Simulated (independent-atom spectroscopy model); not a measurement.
Angle-resolved photoemission from 2 nm NbN on SiC

Simulated: angle-resolved photoelectron peak ratio of a uniform film on a substrate, with effective attenuation lengths from TPP-2M inelastic mean free paths (nominal band gaps) corrected for elastic scattering by the single-scattering albedo, Dirac-Hartree-Slater cross sections, magic-angle geometry in the dipole approximation. Angles are from the surface normal. Film NbN (7.74 g/cm³) on SiC (3.21 g/cm³), photon energy 1486.7 eV, peaks Nb 3p3/2 (film) and C 1s (substrate).

Attenuation lengths: 1.51 nm for the film peak in the film, 1.60 nm for the substrate peak in the film and 2.32 nm in the substrate.

The ratio is R = R∞·[1 − exp(−d/(L_f cos θ))]/exp(−d/(L_s cos θ)), with L_f and L_s the first two lengths and R∞ = 3.314 the ratio of the bulk signals, which holds the third.

| emission angle (°) | film/substrate ratio |
| --- | --- |
| 0 | 8.49 |
| 10 | 8.72 |
| 20 | 9.47 |
| 30 | 11.0 |
| 40 | 13.9 |
| 45 | 16.4 |
| 50 | 20.2 |
| 55 | 26.4 |
